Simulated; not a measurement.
BN (zinc blende, F-43m), a = b = c = 3.6097 Å, α = β = γ = 90.00°; the cell used has 2 atoms.

This is the r²SCAN-relaxed structure.

### Question
All from r²SCAN in a plane-wave PAW code, unless another level is named. Estimate the largest static χ(2) component.

### Answer
4.9 pm/V.

### Question
Give the static dielectric constant ε0 (ions relaxed, cell fixed).

### Answer
6.93.

### Question
What about the Born charges (a third of the trace)?

### Answer
N -1.98, B +1.98 e.

### Question
Predict the electronic dielectric constant ε∞ (DFPT).

### Answer
4.45.

Symmetry was held in the r²SCAN relaxation; phonons on a q-mesh show no instability.

Potentials: the later of the program's two PAW sets.
